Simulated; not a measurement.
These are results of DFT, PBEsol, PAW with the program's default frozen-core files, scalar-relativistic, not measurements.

Fixed geometries (conventional cell, sites, source; prototypes and MP cells may be hypothetical) and settings:

TiSi2: Fddd, a = 4.77 Å, b = 8.24 Å, c = 8.52 Å, α = 90.00°, β = 90.00°, γ = 90.00°; Ti 8b (0.750 0.250 0.250), Si 16f (0.750 0.583 0.250); COD 1010453, reported, may be off; 8×8×8 k mesh, smearing 0.08 eV, no spin
Si2Mo: I4/mmm, a = 3.20 Å, b = 3.20 Å, c = 7.86 Å, α = 90.00°, β = 90.00°, γ = 90.00°; Si 4e (0.000 0.000 0.333), Mo 2a (0.000 0.000 0.000); COD 1010282, reported, may be off; 12×12×16 k mesh, smearing 0.03 eV, no spin
ThSiAu: P-6m2, a = 4.28 Å, b = 4.28 Å, c = 4.20 Å, α = 90.00°, β = 90.00°, γ = 120.00°; Th 1a (0.000 0.000 0.000), Si 1d (0.333 0.667 0.500), Au 1f (0.667 0.333 0.500); MP-relaxed cell mp-9164; 9×9×8 k mesh, smearing 0.03 eV, no spin
Si2W: I4/mmm, a = 3.21 Å, b = 3.21 Å, c = 7.80 Å, α = 90.00°, β = 90.00°, γ = 90.00°; Si 4e (0.000 0.000 0.335), W 2a (0.000 0.000 0.000); MP-relaxed cell mp-1620; 18×18×18 k mesh, smearing 0.05 eV, no spin

Semilocal functionals give too small gaps and can close them; gaps under 0.4 eV may also close off the mesh.

Spin–orbit coupling is left out, though it moves levels of the heavy atoms by tenths of an eV or more.

(1) Order by the Bader charge on Si, lowest value first.
A. TiSi2 (Fddd)
B. ThSiAu (P-6m2)
C. Si2W (I4/mmm)
D. Si2Mo (I4/mmm)

Answers

(1) A (-0.55 e), B (-0.15 e), D (-0.03 e), C (0.00 e).

Timing: 4 timed runs behind this (inputs of 3 to 6 atoms) needed 40 to 50 s of wall time each, on 1 to 2 threads of Arm Neoverse V1 or Arm Neoverse V2 (where recorded). Launch command of the longest: `dft run input.yaml --threads 1 --pin off --max-ram 6144MiB --backend cpu --events-out ev --progress --plain --runs-dir out`. Some hosts were shared, so the times are rough. The program was a development build.
